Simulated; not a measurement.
Question: Name crystals whose computed values (PBEsol (plane waves, PAW)) fall in these windows: G_Hill (GPa) 44 to 59; Θ_D (K) 290 to 340.

Answer: 

```csv
crystal,G_Hill (GPa),Θ_D (K)
"CuPd, CsCl type",51.8,312
"NiSb, NiAs type",56.9,328
"Cu3Sn, Pmmn (Cu on 2b, Cu on 4e, Sn on 2a)",46.5,312
"Cu3Sn, P6_3/mmc (Cu on 6h, Sn on 2c)",46.0,310
```
Others may fit too.

Standing as an ambient phase not checked: CuPd, CsCl type; Cu3Sn, Pmmn (Cu on 2b, Cu on 4e, Sn on 2a); Cu3Sn, P6_3/mmc (Cu on 6h, Sn on 2c). Began spin-polarised and lost the moments: NiSb, NiAs type. All cells were relaxed under the symmetry of their starts (and spin orders); stability against distortions was not tested throughout. Rows with no word on spin ran without spin polarisation. No Hubbard U is applied. Spin–orbit coupling is left out wherever it is not named.

Potentials: the later of the program's two PAW sets.
